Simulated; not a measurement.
Input:

Input:
```yaml
crystal:
  lattice:
    - [-2.043312, -0.897898, -6.998741]
    - [-1.007112, -6.971633, 0.0]
    - [-4.461, 0.0, 0.0]
  atoms:
    - { symbol: P, position: [0.0372, 0.8605, 0.393] }
    - { symbol: P, position: [0.9628, 0.1395, 0.607] }
    - { symbol: I, position: [0.33755, 0.77166, 0.55761] }
    - { symbol: I, position: [0.66245, 0.22834, 0.44239] }
    - { symbol: I, position: [0.80576, 0.6915, 0.81761] }
    - { symbol: I, position: [0.19424, 0.3085, 0.18239] }
kpoints:
  mp_grid: { grid: [4, 4, 6] }
basis: { xc_grid: 2 }
hamiltonian:
  xc: lda
  pseudopotentials: { kind: paw }
scf:
  occupations: { method: gaussian, width: 0.05 }
relax:
  f_tol: 0.02
  max_steps: 150
  cell: {}
output: { eigenvalues: true }
```

Output (shortened):

```
Pseudopotential: P, paw, valence charge 5
Pseudopotential: I, paw, valence charge 17
Functional definition: SPW92
Crystal: 6 atoms, lattice volume = 217.664 Å³
Basis set: ecut = 420 eV, 4269 PW (Γ), exchange–correlation on 100×96×60 points (8 copies of the dense FFT grid, shifted against one another)
Bands: 47, of which v1, the nominal top of the filled ones, is band 39 counted from 1 (38 counted from 0)
Symmetry: 2 space group operations
Space group: P-1 (ITA 2), of the structure as read, at distance tolerance 6.0e-5 Å
k-points: 52 of 96
SCF 1 converged in 7 iterations: F = -30875.392547 eV  dr2 = 3.22e-8
relax step   1: F+E_penalty+E_count = -30875.39254657 eV  Δ(F+E_penalty+E_count) = +0.000e0 eV  max|allowed force component| = 1.163e-1 eV/Å  Δτ_max = 0.0000 Å  P = -1.014 GPa  Ω = 217.664 Å³  (7 SCF iters, dr2 threshold 1.00e-7 eV, accepted)
Crystal: 6 atoms, lattice volume = 192.040 Å³
Basis set: ecut = 420 eV, 3753 PW (Γ), exchange–correlation on 100×96×60 points (8 copies of the dense FFT grid, shifted against one another)
SCF 2 converged in 6 iterations: F = -30875.486956 eV  dr2 = 3.72e-7
relax step   2: F+E_penalty+E_count = -30875.48695587 eV  Δ(F+E_penalty+E_count) = -9.441e-2 eV  max|allowed force component| = 1.432e-1 eV/Å  Δτ_max = 0.1175 Å  P = +0.446 GPa  Ω = 192.040 Å³  energy of the carried Pulay correction = +5.447e-3 eV  (6 SCF …
Crystal: 6 atoms, lattice volume = 193.830 Å³
Basis set: ecut = 420 eV, 3767 PW (Γ), exchange–correlation on 100×96×60 points (8 copies of the dense FFT grid, shifted against one another)
SCF 3 converged in 6 iterations: F = -30875.490077 eV  dr2 = 1.85e-7
relax step   3: F+E_penalty+E_count = -30875.49007734 eV  Δ(F+E_penalty+E_count) = -3.121e-3 eV  max|allowed force component| = 1.362e-1 eV/Å  Δτ_max = 0.1181 Å  P = +0.076 GPa  Ω = 193.830 Å³  energy of the carried Pulay correction = +5.044e-3 eV  (6 SCF …
Crystal: 6 atoms, lattice volume = 193.080 Å³
Basis set: ecut = 420 eV, 3761 PW (Γ), exchange–correlation on 100×96×60 points (8 copies of the dense FFT grid, shifted against one another)
SCF 4 converged in 6 iterations: F = -30875.496716 eV  dr2 = 1.12e-7
relax step   4: F+E_penalty+E_count = -30875.49671561 eV  Δ(F+E_penalty+E_count) = -6.638e-3 eV  max|allowed force component| = 9.500e-2 eV/Å  Δτ_max = 0.0735 Å  P = -0.141 GPa  Ω = 193.080 Å³  energy of the carried Pulay correction = +5.212e-3 eV  (6 SCF …
Crystal: 6 atoms, lattice volume = 194.505 Å³
Basis set: ecut = 420 eV, 3789 PW (Γ), exchange–correlation on 100×96×60 points (8 copies of the dense FFT grid, shifted against one another)
SCF 5 converged in 6 iterations: F = -30875.504387 eV  dr2 = 4.72e-8
relax step   5: F+E_penalty+E_count = -30875.50438741 eV  Δ(F+E_penalty+E_count) = -7.672e-3 eV  max|allowed force component| = 3.848e-2 eV/Å  Δτ_max = 0.0404 Å  P = -0.045 GPa  Ω = 194.505 Å³  energy of the carried Pulay correction = +4.893e-3 eV  (6 SCF …
Crystal: 6 atoms, lattice volume = 193.063 Å³
Basis set: ecut = 420 eV, 3755 PW (Γ), exchange–correlation on 100×96×60 points (8 copies of the dense FFT grid, shifted against one another)
SCF 6 converged in 6 iterations: F = -30875.505632 eV  dr2 = 5.31e-9
relax step   6: F+E_penalty+E_count = -30875.50563240 eV  Δ(F+E_penalty+E_count) = -1.245e-3 eV  max|allowed force component| = 2.458e-2 eV/Å  Δτ_max = 0.0141 Å  P = +0.042 GPa  Ω = 193.063 Å³  energy of the carried Pulay correction = +5.216e-3 eV  (6 SCF …
Crystal: 6 atoms, lattice volume = 193.267 Å³
SCF 7 converged in 5 iterations: F = -30875.505705 eV  dr2 = 4.82e-9
relax step   7: F+E_penalty+E_count = -30875.50570452 eV  Δ(F+E_penalty+E_count) = -7.212e-5 eV  max|allowed force component| = 1.601e-2 eV/Å  Δτ_max = 0.0039 Å  P = +0.012 GPa  Ω = 193.267 Å³  energy of the carried Pulay correction = +5.171e-3 eV  (5 SCF …
Crystal: 6 atoms, lattice volume = 193.267 Å³
Basis set: ecut = 420 eV, 3761 PW (Γ), exchange–correlation on 96×96×60 points (8 copies of the dense FFT grid, shifted against one another)
SCF 8 converged in 6 iterations: F = -30875.501316 eV  dr2 = 9.35e-12
relax step   8: F+E_penalty+E_count = -30875.50131603 eV  Δ(F+E_penalty+E_count) = +4.388e-3 eV  max|allowed force component| = 1.595e-2 eV/Å  Δτ_max = 0.0000 Å  P = +0.002 GPa  Ω = 193.267 Å³  stress off target by 3.98e-2 GPa  SCF on the basis re-selected at …
SCF converged after 6 iterations
Free energy (F): -30875.501316 eV
Harris-Foulkes:  -30875.501316 eV  (|F-HF|=3.64e-12)
Internal energy: -30875.501316 eV  (E = F + TS)
E sigma→0 (E₀):  -30875.501316 eV
Fermi energy:    6.846590 eV
--- Per-component energies (eV) ---
  E_band       = -1516.418980
  E_kinetic    = 898.161655
  E_local      = -8016.844607  (includes V_loc(G=0)·N_el)
  E_nonlocal   = -274.676157
  E_hartree    = 4100.418938
  E_xc         = -630.413668
  E_vxc        = -634.825378  (∫ρ·V_xc dr)
  E_paw        = -19716.245708  (= ΣΔE_a)
  E_vpaw       = -1689.072700  (= ΣTr[D̂ρ^β])
  E_aug_tail   = 0.000251  (compensation charges beyond the density's cutoff)
  E_ewald      = -7239.261583
  E_core_change = 3.359563  (= ΣΔE_core)
  E_smearing   =  0.000000  (= −TS)
  E_closure    =  0.000000  (closes the sum)
  Σ components = -30875.501316   (vs F -30875.501316, Δ=0.00e0)
--- Forces (eV/Å), atoms counted from 1 ---
  atom   1  P      0.00429973    -0.00626851     0.01594789
  atom   2  P     -0.00429973     0.00626851    -0.01594789
  atom   3  I     -0.00222002    -0.00104860    -0.01135323
  atom   4  I      0.00222002     0.00104860     0.01135323
  atom   5  I     -0.00112559     0.00050050     0.00115554
  atom   6  I      0.00112559    -0.00050050    -0.00115554
  max |Σ_I F_I| component: 0.00e0 eV/Å
--- Stress (GPa, compression-positive) ---
       -0.005467      -0.002472       0.015678
       -0.002472      -0.024038       0.003298
        0.015678       0.003298       0.034298
  P = ⅓ Tr σ = 0.0016 GPa (0.016 kbar)
--- Band table (eV; the first three rows and the last of 52) ---
  k-point 0: bands = ["-38.7523", "-38.7521", "-38.6997", "-38.6997", "-38.6768", "-38.6766", "-38.6670", "-38.6669", "-38.6202", "-38.6201", "-38.6153", "-38.6149", "-38.4564", "-38.4561", "-38.4560", "-38.4556", "-38.3947", "-38.3944", "-38.3944", …
  k-point 1: bands = ["-38.7524", "-38.7521", "-38.6997", "-38.6997", "-38.6768", "-38.6766", "-38.6670", "-38.6669", "-38.6202", "-38.6200", "-38.6153", "-38.6149", "-38.4564", "-38.4561", "-38.4560", "-38.4556", "-38.3947", "-38.3944", "-38.3944", …
  k-point 2: bands = ["-38.7524", "-38.7521", "-38.6998", "-38.6997", "-38.6767", "-38.6765", "-38.6669", "-38.6668", "-38.6202", "-38.6200", "-38.6152", "-38.6148", "-38.4564", "-38.4562", "-38.4558", "-38.4556", "-38.3946", "-38.3945", "-38.3944", …
  k-point 51: bands = ["-38.7524", "-38.7522", "-38.6997", "-38.6997", "-38.6767", "-38.6766", "-38.6669", "-38.6668", "-38.6201", "-38.6200", "-38.6151", "-38.6148", "-38.4564", "-38.4562", "-38.4557", "-38.4555", "-38.3946", "-38.3946", "-38.3942", …
--- Relaxed structure (7 steps of the walk, 7 accepted, 1 SCFs on fresh bases) ---
  F+E_penalty+E_count = -30875.50131603 eV   max|allowed force component| = 1.595e-2 eV/Å   (the final SCF, on the basis selected at the relaxed cell)
  cell:  # Å, volume = 193.2665 Å³
    - [-1.883873805532788, -0.8788054051733442, -6.812805163118379]
    - [-0.9619511148789419, -6.718151727926874, -0.0037434479537090393]
    - [-4.215871029183405, -0.0065134839329612886, 0.030895165587278096]
  atoms:
    - { symbol: P, position: [0.03906387956517585, 0.8577079025291986, 0.3828925537302047] }
    - { symbol: P, position: [0.9609361204348243, 0.1422920974708018, 0.6171074462697952] }
    - { symbol: I, position: [0.3472586627160906, 0.7712576153833813, 0.5730355121221666] }
    - { symbol: I, position: [0.6527413372839096, 0.22874238461661936, 0.4269644878778336] }
    - { symbol: I, position: [0.800516399480439, 0.6831092655222191, 0.8262951602768586] }
    - { symbol: I, position: [0.19948360051956132, 0.31689073447778116, 0.17370483972314169] }
```

Cost: very roughly 3 core-minutes on shared cores.

The workflow started from an entry of the Crystallography Open Database (COD, 120 K). Its standing as an ambient phase is unchecked. The LDA relaxation kept the symmetry of its start; its stability against distortions is not shown here. A crystal of weakly bound molecules computed without a dispersion correction: the cell and the soft elastic constants depend strongly on that. Scalar-relativistic: spin–orbit coupling is off unless named, which matters more the heavier the elements.

Potentials: the later of the program's two PAW sets.

The program is a plane-wave DFT code.
